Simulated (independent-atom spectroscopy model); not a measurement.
Calculated thin-foil intensities (RBEB ionisation, xraylib yields and rates) for an ideal detector. Only a fixed set of main lines is modelled (Kα, Kβ; from Sc Lℓ, Lη, Lα, Lβ1-4,6,15, Lγ1-3; from Gd Mα and Mβ, which are rough), and Siegbahn partners within 80 eV are merged at their weighted mean. Lines under 0.5 % are left out. Conditions: 200 keV beam, spectrum up to 20 keV.

Question: Every element of the compound shows at least one peak. Which elements are present, and in what ratio?

```
energy (keV)  relative intensity
       0.525               100.0
       0.811                 3.0
       0.831                0.71
       0.929                48.5
       0.949                12.5
       1.022                 2.5
       4.633                 3.7
       5.146                 1.1
       5.228                93.0
       5.722                40.8
       5.723                 6.2
       5.829                 9.2
       5.893                0.85
       6.090                15.3
       6.604                 6.9
       6.894                 3.6
       8.041                46.3
       8.905                 6.2
```

In this model the signal per atom, relative to the largest, is 0.515 for the peak at 0.525, 1.00 for the peak at 0.929, 0.958 for the peak at 5.228.

Answer: Nd₂CuO₄. Assignments: 0.525 O Kα1,2, 0.811 Cu Lℓ, 0.831 Cu Lη, 0.929 Cu Lα1,2, 0.949 Cu Lβ1, 1.022 Cu Lβ3,4, 4.633 Nd Lℓ, 5.146 Nd Lη, 5.228 Nd Lα1,2, 5.722 Nd Lβ1, 5.723 Nd Lβ4, 5.829 Nd Lβ3, 5.893 Nd Lβ6, 6.090 Nd Lβ2,15, 6.604 Nd Lγ1, 6.894 Nd Lγ2,3, 8.041 Cu Kα1,2, 8.905 Cu Kβ1,3. Intensity over signal per atom gives O 100.0/0.515 ≈ 190, Cu 48.5/1.00 ≈ 49, Nd 93.0/0.958 ≈ 97, in the ratio 4 : 1 : 2.
